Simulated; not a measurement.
TiSi, first-principles data

TiSi:
```xyz
2
Lattice="3.0994 0.0000 0.0000 0.0000 3.0994 0.0000 0.0000 0.0000 3.0994" Properties=species:S:1:pos:R:3 pbc="T T T"
Ti     0.0000     0.0000     0.0000
Si     1.5497     1.5497     1.5497
```

Space group Pm-3m (No. 221), CsCl type; conventional cell a = 3.0994 Å, b = 3.0994 Å, c = 3.0994 Å, α = 90.00°, β = 90.00°, γ = 90.00°.

Method: the unnamed program at the r²SCAN level (PAW). Geometry: relaxed at this level of theory. Other levels are named where they apply.

Cell and energy:

| Quantity | Value |
|---|---|
| Volume per atom | 14.89 Å³ |
| Density | 4.24 g/cm³ |
| Formation energy from the elements (no fitted shifts) | -0.22 eV/atom |

Electronic structure:

| Item | Value |
|---|---|
| Electronic character | metallic (no gap) |
| Density of states at the Fermi level | 1.3 states/eV per atom (mean over ±0.08 eV) |

Mechanics:

| Property | Result |
|---|---|
| Bulk modulus (Birch–Murnaghan fit) | 133 GPa |
| Pressure derivative B′ | 4.1 |
| Elastic constants (relaxed ions, GPa) | C11 = -98.3, C12 = 246, C44 = -170 |
| Mechanical stability | unstable (C has a negative eigenvalue) |

Phonons:

| Quantity | Result |
|---|---|
| Highest zone-centre frequency | 278 cm^-1 |
| Zone-centre stability | no imaginary mode at Γ |

Charges:

| Item | Value |
|---|---|
| Bader charges | Ti +1.09, Si -1.09 e |

The cell is a constructed one: a structure type filled with these elements; neither database checked (COD, Materials Project) lists it. COD files the formula under space group No. 25, so this cell is another polymorph or a model. Its standing as an ambient phase is unchecked. The cell was relaxed with r²SCAN under the symmetry of its start. No spin polarisation was allowed. As this level gives no gap, shear constants depend on the k-mesh and smearing (Fermi–Dirac, 0.1 eV here). As this level gives no gap, phonon frequencies hold no LO–TO term and depend on the k-mesh and smearing (Fermi–Dirac, 0.1 eV here). The references are the lowest solids computed at this level, not always the standard phases.

Potentials: the later of the program's two PAW sets.
